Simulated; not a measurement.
## Two structure types, many compounds: NiAs type against WC type, P-6m2

A comparison from first-principles data. The same compounds were relaxed in two structure types, A (NiAs type) and B (WC type, P-6m2). The sign of the energy difference maps which chemistry favours which net.

The yardstick is TiSi. Energies compare within a row alone.

Methods, by column: energies: PBE, total energy at 0 K with the change to a 700 eV cutoff added (comparable within one formula alone); volumes: PBE, relaxed cell; gaps, gap of B: PBE; electronegativity spread: pymatgen's element table; height above the lowest phase: PBE, against the lowest phase of the formula computed here.

Definitions used: ΔE = E(B) − E(A); volume change = V(B)/V(A) − 1; shift = ΔE − ΔE_ref.

| crystal | E of A (eV/atom) | E of B (eV/atom) | V of A (Å³/atom) | V of B (Å³/atom) | gap of A (eV) | gap of B (eV) | electronegativity spread (Pauling) | lower of the two above the lowest phase (meV/atom) | E(B) − E(A) (meV/atom) | volume change (%) | ΔE against the reference (meV/atom) |
|---|---|---|---|---|---|---|---|---|---|---|---|
| NbSi | −2594.394 | −2594.380 | 16.55 | 16.21 | 0.00 | 0.00 | 0.30 | 0 | 14.0 | −2.1 | 118 |
| TaGe | −7113.633 | −7113.754 | 18.64 | 17.07 | 0.00 | 0.00 | 0.51 | 0 | −121.0 | −8.4 | −17 |
| TiSi, reference | −1568.118 | −1568.222 | 17.04 | 15.02 | 0.00 | 0.00 | 0.36 | 0 | −104.0 | −11.9 | 0 |
| HfGe | −10008.661 | −10008.551 | 21.02 | 19.26 | 0.00 | 0.00 | 0.71 | 0 | 110 | −8.4 | 214 |
| HfSi | −8179.027 | −8178.945 | 20.12 | 18.20 | 0.00 | 0.00 | 0.60 | 121 | 82.0 | −9.5 | 186 |
| ZrSi | −2410.326 | −2410.222 | 20.68 | 18.75 | 0.00 | 0.00 | 0.57 | 201 | 104.0 | −9.3 | 208 |
| ZrGe | −4239.991 | −4239.870 | 21.56 | 19.77 | 0.00 | 0.00 | 0.68 | 172 | 121.0 | −8.3 | 225 |
| TiGe | −3397.748 | −3397.759 | 18.08 | 16.35 | 0.00 | 0.00 | 0.47 | 43 | −11.0 | −9.6 | 93 |

Started from generated or typed cells, with no claim that the phase is known: NbSi; TaGe; TiSi; HfGe; HfSi; ZrSi; ZrGe; TiGe. The A cell of NbSi relaxed to a much more elongated shape (a = 3.19 Å, c = 7.52 Å) than that of the other compounds (TaGe: 3.68 and 6.36 Å), so its ΔE and volume change don't compare like with like. No gap (0.00) means none at this level, which can close a small real gap. Spin–orbit coupling is left out unless named.

For ZrSi, step by step:

ΔE = 1000 × (−2410.222 − (−2410.326)) = 104.0 meV/atom; volume change: 100 × (18.75/20.68 − 1) = −9.3 %; ΔE against the reference: (104.0) − (−104.0) = 208 meV/atom.

In order of ΔE, most in favour of B first: TaGe (−121.0 ± 6.9), TiSi (−104.0 ± 6.9), TiGe (−11.0 ± 6.9), NbSi (14.0 ± 6.9), HfSi (82.0 ± 6.9), ZrSi (104.0 ± 6.9) ≈ HfGe (110 ± 6.9), ZrGe (121.0 ± 6.9). The ± follows from allowances picked for this note (energies 0.004 eV/atom, energies 0.004 eV/atom, 4 meV/atom on the figure itself), carried to first order and added in quadrature; ≈ joins neighbours closer than their two ± added in quadrature.

A is lower for NbSi, HfGe, HfSi, ZrSi, ZrGe; B is lower for TaGe, TiSi, TiGe. ΔE rises loosely with the electronegativity spread (rank correlation 0.74), so in these eight rows the compounds with the larger spread lean to A. This is a trend, not a cause.

Phases never computed could lie lower: a height of 0 says only that no lower phase of that formula was computed here, not that the compound is stable in that type. Vibrational terms are left out. Caveats that name a compound hold for one or both of its types. Rows are a sample of the formulas computed in both types, kept where one of the types is near the lowest computed phase for half the rows or more. Limits of the draw: compounds alone, the lowest cell of each type. As a rule kept out of such tables: 4f compounds, open-shell compounds run without a Hubbard term, cells found unstable in the tests at hand, cells close to a higher symmetry, and runs set to a pressure or over 12 % in volume from the crystal's fullest run.
